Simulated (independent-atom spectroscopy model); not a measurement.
# Mn₂CrSbO₆: electron backscattering and penetration

Material: Mn₂CrSbO₆, density 5.665 g/cm³ (from a DFT-relaxed cell). Simulated by single-scattering Monte Carlo in a thick homogeneous target (6000 tracks per energy, so values carry statistical noise): Dirac partial-wave elastic cross sections of free atoms and continuous slowing down by the Joy-Luo formula, without straggling or secondary electrons. Tracks are followed down to 3 % of the beam energy or 100 eV, whichever is larger.

Beam tilt 45° from the normal.

```tsv
beam (keV)	backscatter coefficient	mean exit energy / beam energy	depth holding 99 % of tracks (nm)	median deposition depth (nm)	radius holding 90 % of exits (nm)
2	0.36	0.68	39	10	24
7	0.37	0.71	270	76	170
15	0.38	0.73	920	270	590
```

Run: 0.72 s of CPU time on 1 thread of Intel(R) Xeon(R) Processor @ 2.60GHz (shared host), peak memory 0.87 GiB.
